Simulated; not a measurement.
CdO:
```
CdO
1.0
    2.88142     0.00000     0.00000
    0.00000     2.88142     0.00000
    0.00000     0.00000     2.88142
Cd O
1 1
Direct
  0.00000   0.00000   0.00000
  0.50000   0.50000   0.50000
```

Relaxed with PBEsol. Special points in fractions of this cell's reciprocal vectors: Γ (0.000, 0.000, 0.000); X (0.000, 0.500, 0.000); M (0.500, 0.500, 0.000); R (0.500, 0.500, 0.500).

### Question
List the band energies nearest the Fermi level at these points for DFT-PBEsol with spin–orbit coupling with PAW potentials.

### Answer
In eV from the Fermi level; about four levels below and three above (degenerate sets whole), none deeper than 8.9 eV; … stands for higher levels left out; points with the same levels are listed once.

```csv
k,below,above
Γ,-1.15 -1.15 -1.15 -1.15,…
X,-4.38 -4.38 -0.01 -0.01,0.04 0.04 4.33 4.33
M,-4.02 -4.02 -0.41 -0.41,3.38 3.38 8.81 8.81
R,-0.88 -0.88 -0.88 -0.88 -0.78 -0.78,5.13 5.13 …
```

Space group Pm-3m (CsCl type). The start of the workflow was typed in or built on a structure type; neither database checked (COD, Materials Project) lists it. It is not the phase usual at ambient conditions (space group No. 225). The PBEsol relaxation kept the symmetry of its start. At this level the phase is mechanically unstable.

Potentials: the earlier of the program's two PAW sets. The files were generated under PBE; for other functionals the program regenerates the frozen cores, and for LDA and PBEsol the local potential too.
